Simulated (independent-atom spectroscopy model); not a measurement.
**Li₇FeO₅F: X-ray fluorescence**

Material: Li₇FeO₅F, density 2.583 g/cm³ (from a DFT-relaxed cell). Calculated with the Sherman equation for a thick sample under monochromatic light: primary fluorescence only, ideal detector. Only a fixed set of main lines is modelled (Kα, Kβ; from Sc Lℓ, Lη, Lα, Lβ1-4,6,15, Lγ1-3; from Gd Mα and Mβ, which are rough), and Siegbahn partners within 80 eV are merged at their weighted mean. Lines under 1 keV or 0.3 % are left out.

Conditions: 17.479 keV photons, incidence 60°, take-off 40° from the surface.

```
energy (keV)  assignment  relative intensity  depth (μm)
       6.400    Fe Kα1,2               100.0          63
       7.058    Fe Kβ1,3                16.7          78
```

The depth is the 1/e sampling depth of each line in this geometry.

No peak is listed for Li, O, F: its lines are not excited, lie outside the range or fall under the cut.
